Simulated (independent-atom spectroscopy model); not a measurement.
Model calculation of the angle-resolved photoelectron peak ratio of a uniform film on a substrate, with effective attenuation lengths from TPP-2M inelastic mean free paths (nominal band gaps) corrected for elastic scattering by the single-scattering albedo, Dirac-Hartree-Slater cross sections, magic-angle geometry in the dipole approximation. Angles are from the surface normal. Film TiO₂ (4.08 g/cm³) on SiC (3.21 g/cm³), photon energy 1253.6 eV, peaks O 1s (film) and C 1s (substrate).

Attenuation lengths: 1.39 nm for the film peak in the film, 1.78 nm for the substrate peak in the film and 1.93 nm in the substrate.

Q: The model is R = R∞·[1 − exp(−d/(L_f cos θ))]/exp(−d/(L_s cos θ)), with L_f and L_s the lengths of the film and substrate peaks in the film, and R∞ = 2.629 the ratio of the two bulk signals. How thick is the film?

| emission angle (°) | film/substrate ratio |
| --- | --- |
| 0 | 37.7 |
| 10 | 39.3 |
| 20 | 45.1 |
| 30 | 57.9 |
| 40 | 87.6 |
| 45 | 118 |
| 50 | 173 |
| 55 | 288 |

A: d = 4.8 nm. At normal emission 1 − exp(−d/L_f) = 0.969 and exp(−d/L_s) = 0.0676, which gives R ≈ 37.7.
